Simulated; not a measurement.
A run. Input:

Input:
```yaml
crystal:
  lattice:
    - [0.0, 2.74923, 2.74923]
    - [2.74923, 0.0, 2.74923]
    - [2.74923, 2.74923, 0.0]
  atoms:
    - { symbol: Mo, position: [0.0, 0.0, 0.0] }
    - { symbol: Te, position: [0.5, 0.5, 0.5] }
kpoints:
  mp_grid: { grid: [8, 8, 8] }
basis: { xc_grid: 2 }
hamiltonian:
  xc: pbe
  pseudopotentials: { paw: { folder: ./paw }, kind: paw }
scf:
  occupations: { method: gaussian, width: 0.05 }
relax:
  f_tol: 0.02
  max_steps: 150
  cell: {}
output: { eigenvalues: true }
```

Output (shortened):

```
Pseudopotential: Mo, paw, valence charge 14
Pseudopotential: Te, paw, valence charge 16
Functional definition: PBE
Crystal: 2 atoms, lattice volume = 41.559 Å³
Basis set: ecut = 420 eV, 869 PW (Γ), exchange–correlation on 54×54×54 points (8 copies of the dense FFT grid, shifted against one another)
Bands: 19, of which v1, the nominal top of the filled ones, is band 15 counted from 1 (14 counted from 0)
Symmetry: 48 space group operations
Space group: Fm-3m (ITA 225), of the structure as read, at distance tolerance 3.5e-5 Å
k-points: 29 of 512
SCF iter   1: F=—  HF=-11934.520754 eV  |F-HF|=—  |Δ(HF+E_count)|=         —  Δρ=4.58e-2  dr2=1.26e0  ethr=3.10e-3  ⟨swp⟩=6.4  Hψ=2971  notcnv=0
preconditioner: auto → Kerker (q_TF=auto, 2.584 Å⁻¹)
SCF iter   2: F=—  HF=-11934.268992 eV  |F-HF|=—  |Δ(HF+E_count)|=   2.52e-1  Δρ=1.58e-2  dr2=8.43e-2  ethr=3.10e-3  ⟨swp⟩=2.0  Hψ=921  notcnv=0
SCF iter   3: F=—  HF=-11934.259671 eV  |F-HF|=—  |Δ(HF+E_count)|=   9.32e-3  Δρ=6.53e-3  dr2=9.14e-3  ethr=2.81e-4  ⟨swp⟩=2.1  Hψ=779  notcnv=0
SCF iter   4: F=—  HF=-11934.260910 eV  |F-HF|=—  |Δ(HF+E_count)|=   1.24e-3  Δρ=8.11e-4  dr2=2.53e-4  ethr=3.05e-5  ⟨swp⟩=2.3  Hψ=744  notcnv=0
SCF iter   5: F=—  HF=-11934.260898 eV  |F-HF|=—  |Δ(HF+E_count)|=   1.18e-5  Δρ=1.81e-4  dr2=1.26e-5  ethr=8.44e-7  ⟨swp⟩=2.6  Hψ=944  notcnv=0
SCF iter   6: F=—  HF=-11934.260892 eV  |F-HF|=—  |Δ(HF+E_count)|=   5.86e-6  Δρ=3.09e-5  dr2=2.75e-7  ethr=4.19e-8  ⟨swp⟩=2.1  Hψ=814  notcnv=0
SCF iter   7: F=-11934.260892 eV  HF=-11934.260892 eV  |F-HF|=1.03e-9  |Δ(HF+E_count)|=   7.75e-8  Δρ=5.65e-6  dr2=1.00e-8  ethr=3.33e-10  ⟨swp⟩=6.6  Hψ=2421  notcnv=0
SCF 1 converged in 7 iterations: F = -11934.260892 eV  dr2 = 1.00e-8
relax step   1: F+E_penalty+E_count = -11934.26089207 eV  Δ(F+E_penalty+E_count) = +0.000e0 eV  max|allowed force component| = 0.0 eV/Å  Δτ_max = 0.0000 Å  P = +4.702 GPa  Ω = 41.559 Å³  (7 SCF iters, dr2 threshold 1.00e-7 eV, accepted)
Crystal: 2 atoms, lattice volume = 45.759 Å³
Basis set: ecut = 420 eV, 893 PW (Γ), exchange–correlation on 54×54×54 points (8 copies of the dense FFT grid, shifted against one another)
iter 1 solved again at ethr=1.78e-5 eV; its pass at ethr=3.10e-3 eV (dr2=5.35e-3 eV) is discarded
SCF iter   1: F=—  HF=-11934.235060 eV  |F-HF|=—  |Δ(HF+E_count)|=         —  Δρ=3.07e-3  dr2=6.16e-3  ethr=1.78e-5  ⟨swp⟩=2.1  Hψ=3716  notcnv=0
preconditioner: auto → Kerker (q_TF=auto, 2.543 Å⁻¹)
SCF iter   2: F=—  HF=-11934.234660 eV  |F-HF|=—  |Δ(HF+E_count)|=   4.00e-4  Δρ=1.39e-3  dr2=6.28e-4  ethr=1.78e-5  ⟨swp⟩=2.0  Hψ=612  notcnv=0
SCF iter   3: F=—  HF=-11934.234884 eV  |F-HF|=—  |Δ(HF+E_count)|=   2.24e-4  Δρ=5.63e-4  dr2=8.94e-5  ethr=2.09e-6  ⟨swp⟩=1.9  Hψ=625  notcnv=0
SCF iter   4: F=—  HF=-11934.234951 eV  |F-HF|=—  |Δ(HF+E_count)|=   6.67e-5  Δρ=1.03e-4  dr2=4.42e-6  ethr=2.98e-7  ⟨swp⟩=2.3  Hψ=770  notcnv=0
SCF iter   5: F=—  HF=-11934.234955 eV  |F-HF|=—  |Δ(HF+E_count)|=   4.48e-6  Δρ=2.36e-5  dr2=3.13e-7  ethr=1.47e-8  ⟨swp⟩=2.0  Hψ=701  notcnv=0
SCF iter   6: F=-11934.234955 eV  HF=-11934.234955 eV  |F-HF|=3.88e-9  |Δ(HF+E_count)|=   1.09e-7  Δρ=5.51e-6  dr2=2.00e-8  ethr=6.67e-10  ⟨swp⟩=5.2  Hψ=2131  notcnv=0
SCF 2 converged in 6 iterations: F = -11934.234955 eV  dr2 = 2.00e-8
relax step   2: F+E_penalty+E_count = -11934.23495527 eV  Δ(F+E_penalty+E_count) = +2.594e-2 eV  max|allowed force component| = 0.0 eV/Å  Δτ_max = 0.0000 Å  P = -5.640 GPa  Ω = 45.759 Å³  energy of the carried Pulay correction = -9.469e-4 eV  (6 SCF iters, …
Crystal: 2 atoms, lattice volume = 43.369 Å³
iter 1 solved again at ethr=3.95e-6 eV; its pass at ethr=3.10e-3 eV (dr2=1.18e-3 eV) is discarded
SCF iter   1: F=—  HF=-11934.283151 eV  |F-HF|=—  |Δ(HF+E_count)|=         —  Δρ=1.53e-3  dr2=1.25e-3  ethr=3.95e-6  ⟨swp⟩=1.5  Hψ=3781  notcnv=0
preconditioner: auto → Kerker (q_TF=auto, 2.566 Å⁻¹)
SCF iter   2: F=—  HF=-11934.283109 eV  |F-HF|=—  |Δ(HF+E_count)|=   4.14e-5  Δρ=7.68e-4  dr2=1.80e-4  ethr=3.95e-6  ⟨swp⟩=1.9  Hψ=597  notcnv=0
SCF iter   3: F=—  HF=-11934.283165 eV  |F-HF|=—  |Δ(HF+E_count)|=   5.56e-5  Δρ=2.62e-4  dr2=1.86e-5  ethr=5.99e-7  ⟨swp⟩=2.0  Hψ=637  notcnv=0
SCF iter   4: F=—  HF=-11934.283176 eV  |F-HF|=—  |Δ(HF+E_count)|=   1.12e-5  Δρ=4.86e-5  dr2=8.69e-7  ethr=6.20e-8  ⟨swp⟩=2.0  Hψ=665  notcnv=0
SCF iter   5: F=—  HF=-11934.283175 eV  |F-HF|=—  |Δ(HF+E_count)|=   1.15e-6  Δρ=1.06e-5  dr2=6.56e-8  ethr=2.90e-9  ⟨swp⟩=2.0  Hψ=692  notcnv=0
SCF iter   6: F=—  HF=-11934.283175 eV  |F-HF|=—  |Δ(HF+E_count)|=   1.78e-8  Δρ=2.27e-6  dr2=3.26e-9  ethr=2.19e-10  ⟨swp⟩=2.0  Hψ=702  notcnv=0
SCF iter   7: F=—  HF=-11934.283175 eV  |F-HF|=—  |Δ(HF+E_count)|=  1.67e-10  Δρ=3.89e-7  dr2=8.23e-11  ethr=1.09e-11  ⟨swp⟩=2.0  Hψ=716  notcnv=0
SCF iter   8: F=-11934.283175 eV  HF=-11934.283175 eV  |F-HF|=3.64e-12  |Δ(HF+E_count)|=  3.64e-12  Δρ=7.99e-8  dr2=2.81e-12  ethr=1.00e-12  ⟨swp⟩=6.1  Hψ=2468  notcnv=0
SCF 3 converged in 8 iterations: F = -11934.283175 eV  dr2 = 2.81e-12
relax step   3: F+E_penalty+E_count = -11934.28317494 eV  Δ(F+E_penalty+E_count) = -2.228e-2 eV  max|allowed force component| = 0.0 eV/Å  Δτ_max = 0.0000 Å  P = -0.475 GPa  Ω = 43.369 Å³  energy of the carried Pulay correction = -4.250e-4 eV  (8 SCF iters, accepted)
Crystal: 2 atoms, lattice volume = 43.188 Å³
iter 1 solved again at ethr=2.25e-8 eV; its pass at ethr=3.10e-3 eV (dr2=6.74e-6 eV) is discarded
SCF iter   1: F=—  HF=-11934.283494 eV  |F-HF|=—  |Δ(HF+E_count)|=         —  Δρ=1.27e-4  dr2=9.17e-6  ethr=2.25e-8  ⟨swp⟩=3.0  Hψ=3491  notcnv=0
preconditioner: auto → Kerker (q_TF=auto, 2.568 Å⁻¹)
SCF iter   2: F=—  HF=-11934.283492 eV  |F-HF|=—  |Δ(HF+E_count)|=   2.05e-6  Δρ=5.99e-5  dr2=1.11e-6  ethr=2.25e-8  ⟨swp⟩=2.0  Hψ=630  notcnv=0
SCF iter   3: F=-11934.283492 eV  HF=-11934.283492 eV  |F-HF|=7.40e-8  |Δ(HF+E_count)|=   3.69e-7  Δρ=2.20e-5  dr2=1.30e-7  ethr=6.67e-10  ⟨swp⟩=6.7  Hψ=2287  notcnv=0
SCF 4 converged in 3 iterations: F = -11934.283492 eV  dr2 = 1.30e-7
relax step   4: F+E_penalty+E_count = -11934.28349198 eV  Δ(F+E_penalty+E_count) = -3.170e-4 eV  max|allowed force component| = 0.0 eV/Å  Δτ_max = 0.0000 Å  P = -0.013 GPa  Ω = 43.188 Å³  energy of the carried Pulay correction = -3.839e-4 eV  (3 SCF iters, …
Crystal: 2 atoms, lattice volume = 43.188 Å³
iter 1 solved again at ethr=4.97e-8 eV; its pass at ethr=3.10e-3 eV (dr2=1.49e-5 eV) is discarded
SCF iter   1: F=—  HF=-11934.283813 eV  |F-HF|=—  |Δ(HF+E_count)|=         —  Δρ=1.38e-4  dr2=3.89e-7  ethr=4.97e-8  ⟨swp⟩=3.7  Hψ=4542  notcnv=0
preconditioner: auto → Kerker (q_TF=auto, 2.568 Å⁻¹)
SCF iter   2: F=—  HF=-11934.283843 eV  |F-HF|=—  |Δ(HF+E_count)|=   3.03e-5  Δρ=7.05e-5  dr2=1.16e-7  ethr=1.30e-9  ⟨swp⟩=2.6  Hψ=960  notcnv=0
SCF iter   3: F=—  HF=-11934.283853 eV  |F-HF|=—  |Δ(HF+E_count)|=   9.76e-6  Δρ=5.17e-6  dr2=6.35e-9  ethr=3.87e-10  ⟨swp⟩=2.2  Hψ=900  notcnv=0
SCF iter   4: F=—  HF=-11934.283853 eV  |F-HF|=—  |Δ(HF+E_count)|=   1.69e-8  Δρ=1.77e-6  dr2=8.38e-10  ethr=2.12e-11  ⟨swp⟩=2.0  Hψ=699  notcnv=0
SCF iter   5: F=—  HF=-11934.283853 eV  |F-HF|=—  |Δ(HF+E_count)|=   3.20e-9  Δρ=4.84e-7  dr2=1.70e-10  ethr=2.79e-12  ⟨swp⟩=2.1  Hψ=720  notcnv=0
SCF iter   6: F=-11934.283853 eV  HF=-11934.283853 eV  |F-HF|=1.09e-11  |Δ(HF+E_count)|=  3.64e-12  Δρ=1.60e-7  dr2=6.86e-12  ethr=1.00e-12  ⟨swp⟩=5.4  Hψ=2669  notcnv=0
SCF 5 converged in 6 iterations: F = -11934.283853 eV  dr2 = 6.86e-12
relax step   5: F+E_penalty+E_count = -11934.28385272 eV  Δ(F+E_penalty+E_count) = -3.607e-4 eV  max|allowed force component| = 0.0 eV/Å  Δτ_max = 0.0000 Å  P = -0.020 GPa  Ω = 43.188 Å³  stress off target by 1.96e-2 GPa  SCF on the basis re-selected at this …
basis re-selected at this cell: Δ(F+E_penalty+E_count) = -3.607e-4 eV, ΔP = -0.006 GPa vs the last step
the relaxation is at rest under the 48 symmetry operations that the run kept from its start: a minimum is not shown …
SCF converged after 6 iterations
Free energy (F): -11934.283853 eV
Harris-Foulkes:  -11934.283853 eV  (|F-HF|=1.09e-11)
Internal energy: -11934.277746 eV  (E = F + TS)
E sigma→0 (E₀):  -11934.280799 eV
Entropy (-TS):   -0.006107 eV (-3.053 meV/atom)
Fermi energy:    15.635100 eV
--- Per-component energies (eV) ---
  E_band       = -297.214556
  E_kinetic    = 596.050639
  E_local      = -2280.213897  (includes V_loc(G=0)·N_el)
  E_nonlocal   = 220.096345
  E_hartree    = 1024.023275
  E_xc         = -296.921505
  E_vxc        = -319.576357  (∫ρ·V_xc dr)
  E_paw        = -7887.166960  (= ΣΔE_a)
  E_vpaw       = -561.617924  (= ΣTr[D̂ρ^β])
  E_aug_tail   = 0.000133  (compensation charges beyond the density's cutoff)
  E_ewald      = -3310.145776
  E_smearing   = -0.006107  (= −TS)
  E_closure    = 0.000000  (closes the sum)
  Σ components = -11934.283853   (vs F -11934.283853, Δ=0.00e0)
  [band-id]    e_kinetic+e_local+e_nonlocal+2·e_hartree+e_vxc+e_vpaw+e_augmentation_tail = -297.214510   (vs E_band -297.214556, Δ=4.61e-5)
--- Forces (eV/Å), atoms counted from 1 ---
  atom   1  Mo     0.00000000     0.00000000     0.00000000
  atom   2  Te     0.00000000     0.00000000     0.00000000
  max |Σ_I F_I| component: 0.0 eV/Å
--- Stress (GPa, compression-positive) ---
       -0.019577       0.000000       0.000000
        0.000000      -0.019577       0.000000
        0.000000       0.000000      -0.019577
  P = ⅓ Tr σ = -0.0196 GPa (-0.196 kbar)
--- Band table (eV; the first three rows and the last of 29) ---
  k-point 0: bands = ["-45.2858", "-22.2083", "-22.2083", "-22.1790", "-22.1790", "-22.1790", "-19.4214", "-19.4214", "-19.4214", "1.7869", "14.0463", "14.0463", "14.0463", "14.3528", "14.3528", "14.5474", "14.5474", "14.5474", "19.5121"]
  k-point 1: bands = ["-45.2853", "-22.2113", "-22.2113", "-22.1791", "-22.1785", "-22.1785", "-19.4294", "-19.4177", "-19.4177", "1.9774", "12.7258", "13.0168", "13.0168", "14.2519", "14.2519", "14.9264", "16.0912", "16.0912", "20.4919"]
  k-point 2: bands = ["-45.2843", "-22.2186", "-22.2186", "-22.1791", "-22.1771", "-22.1771", "-19.4485", "-19.4089", "-19.4089", "2.5023", "10.8216", "11.9674", "11.9674", "14.6811", "14.6811", "15.2125", "17.8383", "17.8383", "20.6511"]
  k-point 28: bands = ["-45.2821", "-22.2202", "-22.2062", "-22.1770", "-22.1770", "-22.1717", "-19.4539", "-19.4539", "-19.4223", "3.5138", "10.5935", "10.5935", "10.7492", "15.3776", "15.3776", "15.8713", "16.0232", "16.6419", "22.6436"]
--- Relaxed structure (4 steps of the walk, 3 accepted, 1 SCFs on fresh bases) ---
  F+E_penalty+E_count = -11934.28385272 eV   max|allowed force component| = 0.0 eV/Å   (the final SCF, on the basis selected at the relaxed cell)
  cell:  # Å, volume = 43.1885 Å³
    - [0.0, 2.784705703113408, 2.784705703113408]
    - [2.784705703113408, 0.0, 2.784705703113408]
    - [2.784705703113408, 2.784705703113408, 0.0]
  atoms:
    - { symbol: Mo, position: [7.67379330879109e-48, -8.337472730091942e-48, -7.590833381128484e-48] }
    - { symbol: Te, position: [0.5, 0.5, 0.5] }
```

Cost: about 7 core-seconds (a rough figure) on shared cores.

The start of the workflow was typed in or built on a structure type; neither database checked (COD, Materials Project) lists it. Its standing as an ambient phase is unchecked. Symmetry was held in the PBE relaxation; whether a distortion lowers the energy is not shown. No spin polarisation was allowed. Its formation energy is positive at this level, so the cell may be metastable or incomplete. Scalar-relativistic: spin–orbit coupling is off unless named, which matters more the heavier the elements.

Potentials: the earlier of the program's two PAW sets.

The program is a plane-wave DFT code.
